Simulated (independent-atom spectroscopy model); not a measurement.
Model calculation of the refractive index n = 1 − δ + i β from Henke atomic scattering factors, independent atoms; the tables cover 30 eV to 30 keV.

The intended calculation: TlCuHSO₅, density 5.208 g/cm³, photon energy 17479.3 eV.

**Question.** This was typed. What does the program do?

```yaml
formula: TlCuHSO5
density: -5.208   # g/cm3
photon_energy: 17479.3   # eV
```

**Answer.** It refuses the input: density must be positive. The density has a minus sign. The sound input gives δ = 3.063e-06 and β = 2.067e-07.
